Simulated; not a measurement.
W2NTe2:
```xyz
5
Lattice="3.2177 0.0000 0.0000 -1.6089 2.7866 0.0000 0.0000 0.0000 39.0000" Properties=species:S:1:pos:R:3 pbc="T T F"
Te     0.0000     0.0000    16.2762
W      1.6089     0.9289    18.2712
N      0.0000     0.0000    19.5000
W      0.0000     1.8577    20.7288
Te     0.0000     0.0000    22.7238
```
The layer is periodic in x and y and isolated along z.

Relaxed with r²SCAN+D4. Special points in fractions of this cell's reciprocal vectors: Γ (0.000, 0.000, 0.000); M (0.500, 0.000, 0.000); K (0.333, 0.333, 0.000).

**Question.** List the band energies nearest the Fermi level at these points for r²SCAN+D4 with spin–orbit coupling (plane waves, PAW).

**Answer.** In eV from the Fermi level; about four levels below and three above (degenerate sets whole), none deeper than 8.9 eV; points with the same levels are listed once.

```json
[
 {"k": "Γ", "below": "-0.68 -0.68 -0.65 -0.65", "above": "0.02 0.02 1.04 1.04"},
 {"k": "M", "below": "-1.70 -1.70 -0.82 -0.82", "above": "0.40 0.40 0.64 0.64"},
 {"k": "K", "below": "-2.07 -2.07 -1.76 -1.76", "above": "0.40 0.40 0.47 0.47"}
]
```

Space group P-3m1 (M2XT2 MXene (hcp sites)-type). The layer was typed in or built on a layer type; whether it exists free-standing was not checked. The r²SCAN+D4 relaxation kept the symmetry of its start; its stability against distortions is not shown here. The workflow began spin-polarised and lost its moments.

Potentials: the later of the program's two PAW sets.
